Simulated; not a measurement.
Mg2Sn:
```cif
data_Mg2Sn
_chemical_formula_sum 'Sn1 Mg2'
_space_group_name_H-M_alt 'P 1'
_space_group_IT_number 1
_cell_length_a 4.78051
_cell_length_b 4.78051
_cell_length_c 4.78051
_cell_angle_alpha 60.000
_cell_angle_beta 60.000
_cell_angle_gamma 60.000
loop_
_space_group_symop_operation_xyz
  'x, y, z'
loop_
_atom_site_label
_atom_site_type_symbol
_atom_site_fract_x
_atom_site_fract_y
_atom_site_fract_z
_atom_site_occupancy
Sn1 Sn 0.00000 0.00000 0.00000 1
Mg1 Mg 0.25000 0.25000 0.25000 1
Mg2 Mg 0.75000 0.75000 0.75000 1
```

Relaxed with r²SCAN.

Problem. Which orbitals make up the states near the band edges in r²SCAN (plane waves, PAW)?

Solution. Top 1 eV of the valence band: Sn 5p 91 %, outside the projected shells 6 %. Bottom 1 eV of the conduction band: Mg 3s 48 %, Sn 5p 6 %, outside the projected shells 44 %. Projections are on Löwdin-orthogonalised atomic valence shells; empty p or d shells of many metals are not among them.

Problem. Tabulate the density of states.

Solution. States/eV per cell of 3 atoms, in 0.25 eV bins, energy from the valence-band maximum.

| E (eV) | total | Sn 5p | Mg 3s | Sn 5s |
|---|---|---|---|---|
| -7.85 | 1.92 | 0.02 | 0.25 | 1.62 |
| -7.60 | 1.16 | 0.01 | 0.05 | 1.08 |
| -7.35 | 0.00 | 0.00 | 0.00 | 0.00 |
| -7.10 | 0.00 | 0.00 | 0.00 | 0.00 |
| -6.85 | 0.00 | 0.00 | 0.00 | 0.00 |
| -6.60 | 0.00 | 0.00 | 0.00 | 0.00 |
| -6.35 | 0.00 | 0.00 | 0.00 | 0.00 |
| -6.10 | 0.00 | 0.00 | 0.00 | 0.00 |
| -5.85 | 0.00 | 0.00 | 0.00 | 0.00 |
| -5.60 | 0.00 | 0.00 | 0.00 | 0.00 |
| -5.35 | 0.00 | 0.00 | 0.00 | 0.00 |
| -5.10 | 0.00 | 0.00 | 0.00 | 0.00 |
| -4.85 | 0.22 | 0.15 | 0.07 | 0.00 |
| -4.60 | 0.90 | 0.59 | 0.28 | 0.02 |
| -4.35 | 2.09 | 1.36 | 0.63 | 0.08 |
| -4.10 | 1.89 | 1.24 | 0.49 | 0.13 |
| -3.85 | 0.77 | 0.51 | 0.15 | 0.10 |
| -3.60 | 1.09 | 0.73 | 0.24 | 0.08 |
| -3.35 | 1.16 | 0.80 | 0.25 | 0.08 |
| -3.10 | 1.13 | 0.79 | 0.24 | 0.07 |
| -2.85 | 1.08 | 0.77 | 0.21 | 0.07 |
| -2.60 | 1.23 | 0.92 | 0.19 | 0.06 |
| -2.35 | 1.54 | 1.23 | 0.17 | 0.05 |
| -2.10 | 1.93 | 1.62 | 0.14 | 0.04 |
| -1.85 | 1.79 | 1.51 | 0.11 | 0.04 |
| -1.60 | 1.69 | 1.45 | 0.08 | 0.03 |
| -1.35 | 1.61 | 1.40 | 0.06 | 0.02 |
| -1.10 | 1.53 | 1.36 | 0.04 | 0.02 |
| -0.85 | 1.14 | 1.03 | 0.02 | 0.01 |
| -0.60 | 0.69 | 0.62 | 0.02 | 0.01 |
| -0.35 | 0.40 | 0.37 | 0.01 | 0.00 |
| -0.10 | 0.12 | 0.12 | 0.00 | 0.00 |
| 0.15 | 0.01 | 0.00 | 0.00 | 0.00 |
| 0.40 | 0.14 | 0.00 | 0.10 | 0.00 |
| 0.65 | 0.40 | 0.02 | 0.22 | 0.00 |
| 0.90 | 0.74 | 0.05 | 0.34 | 0.01 |
| 1.15 | 0.93 | 0.07 | 0.38 | 0.02 |
| 1.40 | 1.30 | 0.10 | 0.52 | 0.06 |
| 1.65 | 2.01 | 0.18 | 0.79 | 0.12 |
| 1.90 | 2.23 | 0.21 | 0.82 | 0.13 |
| 2.15 | 1.51 | 0.13 | 0.44 | 0.08 |
| 2.40 | 1.36 | 0.12 | 0.25 | 0.03 |
| 2.65 | 2.47 | 0.20 | 0.43 | 0.11 |
| 2.90 | 2.04 | 0.18 | 0.35 | 0.05 |
| 3.15 | 1.88 | 0.18 | 0.34 | 0.03 |
| 3.40 | 1.44 | 0.13 | 0.21 | 0.03 |
| 3.65 | 1.73 | 0.16 | 0.27 | 0.04 |
| 3.90 | 1.62 | 0.16 | 0.28 | 0.03 |
| 4.15 | 1.53 | 0.14 | 0.22 | 0.02 |
| 4.40 | 1.53 | 0.13 | 0.19 | 0.03 |
| 4.65 | 1.63 | 0.13 | 0.19 | 0.03 |
| 4.90 | 1.99 | 0.15 | 0.24 | 0.02 |

Space group Fm-3m (fluorite or antifluorite type). Symmetry was held in the r²SCAN relaxation; of distortions, only those at the zone centre were tested. Scalar-relativistic: spin–orbit coupling is off unless named, which matters more the heavier the elements.

Potentials: the later of the program's two PAW sets.
